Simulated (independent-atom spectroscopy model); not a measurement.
**X-ray reflectivity of Ni / BN / BaTiO₃ / MgO**

Calculated: specular X-ray reflectivity by Parratt recursion with Névot-Croce roughness and Henke factors; no beam divergence or background; θ is the grazing angle of incidence, not 2θ. Photon energy 17479.3 eV; layers from the top.

| layer | density (g/cm³) | thickness (nm) | roughness of its top (nm) |
| --- | --- | --- | --- |
| Ni | 8.48 | 29 | 0.19 |
| BN | 1.94 | 25.2 | 0.65 |
| BaTiO₃ | 5.15 | 12.9 | 0.23 |
| MgO | 3.58 | substrate | 0.57 |

(θ (°), log₁₀ R): (0.060, -0.01), (0.070, -0.01), (0.080, -0.02), (0.090, -0.02), (0.100, -0.02), (0.110, -0.02), (0.120, -0.03), (0.130, -0.03), (0.140, -0.04), (0.150, -0.04), (0.160, -0.05), (0.170, -0.07), (0.180, -0.10), (0.190, -0.18), (0.200, -0.62), (0.210, -0.72), (0.220, -0.63), (0.230, -1.21), (0.240, -1.54), (0.250, -1.09), (0.260, -1.23), (0.270, -1.30), (0.280, -1.80), (0.290, -2.24), (0.300, -1.42), (0.310, -1.45), (0.320, -1.80), (0.330, -2.14), (0.340, -2.49), (0.350, -2.36), (0.360, -1.94), (0.370, -1.77), (0.380, -1.97), (0.390, -2.82), (0.400, -2.72), (0.410, -2.41), (0.420, -2.50), (0.430, -2.21), (0.440, -2.15), (0.450, -2.63), (0.460, -3.64), (0.470, -2.74), (0.480, -2.58), (0.490, -2.61), (0.500, -2.62), (0.510, -2.68), (0.520, -3.04), (0.530, -3.88), (0.540, -2.86), (0.550, -2.63), (0.560, -2.87), (0.570, -3.10), (0.580, -2.99), (0.590, -3.35), (0.600, -3.83), (0.610, -3.03), (0.620, -2.88), (0.630, -3.08), (0.640, -3.40), (0.650, -3.44)

The reflectivity stays below one half from 0.2° on. Away from its ends the grid shows 10 minima deeper than 0.02 in log₁₀ R, and log₁₀ R is -3.4 at 0.65°. Above the critical angle this step would barely resolve the fastest fringes.
